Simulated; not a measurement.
A starting guess for InRu:

```
CELL_PARAMETERS angstrom
      5.68947     0.00000     0.00000
     -2.84473     4.92722     0.00000
      0.00000     0.00000     4.54160
ATOMIC_POSITIONS crystal
  Ru 0.00000 0.50000 0.00000
  Ru 0.50000 0.00000 0.00000
  Ru 0.50000 0.50000 0.00000
  In 0.66667 0.33333 0.50000
  In 0.33333 0.66667 0.50000
  In 0.00000 0.00000 0.00000
```

Task: What pressure does plane-wave PAW PBE find here?

Result: -6.0 GPa.

Task: Cell and atoms are relaxed under the start's symmetry. What changes?

Result: The volume shrinks by 5.0 % and the energy changes by -29 meV/atom; space group P6/mmm. Structure at the end of this first relaxation, on a coarse k-mesh:
```
CELL_PARAMETERS angstrom
      5.52538     0.00000     0.00000
     -2.76269     4.78512     0.00000
      0.00000     0.00000     4.57406
ATOMIC_POSITIONS crystal
  Ru 0.00000 0.50000 0.00000
  Ru 0.50000 0.00000 0.00000
  Ru 0.50000 0.50000 0.00000
  In 0.66667 0.33333 0.50000
  In 0.33333 0.66667 0.50000
  In 0.00000 0.00000 0.00000
```

The start of the workflow was typed in or built on a structure type; neither database checked (COD, Materials Project) lists it. Its standing as an ambient phase is unchecked. Symmetry was held in the PBE relaxation; its stability against distortions is not shown here. No spin polarisation was allowed. Its formation energy is positive at this level, so the cell may be metastable or incomplete.

Potentials: the earlier of the program's two PAW sets.
